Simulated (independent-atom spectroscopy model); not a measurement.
Calculated thin-foil intensities (RBEB ionisation, xraylib yields and rates) for an ideal detector. Only a fixed set of main lines is modelled (Kα, Kβ; from Sc Lℓ, Lη, Lα, Lβ1-4,6,15, Lγ1-3; from Gd Mα and Mβ, which are rough), and Siegbahn partners within 80 eV are merged at their weighted mean. Lines under 0.5 % are left out. Conditions: 80 keV beam, spectrum up to 10 keV.

Task: Every element of the compound shows at least one peak. Which elements are present, and in what ratio?

```
energy (keV)  relative intensity
       0.446                 4.8
       0.454                 1.6
       0.511                19.0
       0.518                 6.6
       0.525               100.0
       0.590                 1.7
       2.634                 1.7
       2.767                 1.7
       2.806                0.51
       2.957                0.51
       2.984                45.1
       3.133                44.8
       3.151                17.1
       3.223                 4.2
       3.317                17.3
       3.348                 4.1
       3.389                 4.3
       3.520                 1.6
       3.528                 4.5
       3.718                 1.8
       3.747                0.75
       3.951                0.81
       4.950                43.7
       5.427                 5.8
```

In this model the signal per atom, relative to the largest, is 0.967 for the peak at 4.950, 0.554 for the peak at 0.525, 1.00 for the peak at 2.984, 0.993 for the peak at 3.133.

Result: VCdAgO₄. Assignments: 0.446 V Lℓ, 0.454 V Lη, 0.511 V Lα1,2, 0.518 V Lβ1, 0.525 O Kα1,2, 0.590 V Lβ3,4, 2.634 Ag Lℓ, 2.767 Cd Lℓ, 2.806 Ag Lη, 2.957 Cd Lη, 2.984 Ag Lα1,2, 3.133 Cd Lα1,2, 3.151 Ag Lβ1, 3.223 Ag Lβ3,4, 3.317 Cd Lβ1, 3.348 Ag Lβ2,15, 3.389 Cd Lβ3,4, 3.520 Ag Lγ1, 3.528 Cd Lβ2,15, 3.718 Cd Lγ1, 3.747 Ag Lγ2,3, 3.951 Cd Lγ2,3, 4.950 V Kα1,2, 5.427 V Kβ1,3. Intensity over signal per atom gives V 43.7/0.967 ≈ 45, O 100.0/0.554 ≈ 180, Ag 45.1/1.00 ≈ 45, Cd 44.8/0.993 ≈ 45, in the ratio 1 : 4 : 1 : 1.
